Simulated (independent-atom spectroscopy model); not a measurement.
# ZrSnTe: electron backscattering and penetration

Material: ZrSnTe, density 7.6 g/cm³ (from a DFT-relaxed cell). Monte Carlo simulation with 6000 electron tracks, free-atom Dirac elastic cross sections and the Joy-Luo stopping power; no straggling, secondaries or channelling.

Input settings:

```yaml
task: "sem"
elements: ["Zr", "Sn", "Te"]
counts: [1, 1, 1]
density: 7.6   # g/cm^3
beam_energy: [2, 5, 10]   # keV
tilt: 60   # deg
```

Beam tilt 60° from the normal.

```
beam (keV)  backscatter coefficient  mean exit energy / beam energy  depth holding 99 % of tracks (nm)  median deposition depth (nm)  radius holding 90 % of exits (nm)
         2                     0.54                            0.75                                 36                           7.9                                 21
         5                     0.56                            0.78                                130                            32                                 77
        10                     0.56                            0.79                                380                            98                                220
```

Run: 0.43 s of CPU time on 1 thread of Intel(R) Xeon(R) Processor @ 2.60GHz (shared host), peak memory 0.87 GiB.
